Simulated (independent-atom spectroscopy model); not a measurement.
Y₆CoBi₂: neutron scattering length density

Material: Y₆CoBi₂, density 6.635 g/cm³ (from a DFT-relaxed cell). Calculated from tabulated bound coherent scattering lengths (real part) and cross sections, with absorption scaled as 1/v; nuclear scattering only.

Wavelength 2.5 Å.

```
Scattering length density                                : 2.61 × 10⁻⁶ Å⁻²
Critical q                                               : 0.0115 Å⁻¹
Absorption coefficient                                   : 0.247 cm⁻¹
Incoherent coefficient                                   : 0.0226 cm⁻¹
N × coherent cross section (no crystal structure)        : 0.255 cm⁻¹
1/e length, absorption and incoherent                    : 37.1 mm
X-ray scattering length density at Cu Kα (rₑNΣf₁, Henke) : 46.3 × 10⁻⁶ Å⁻²
```
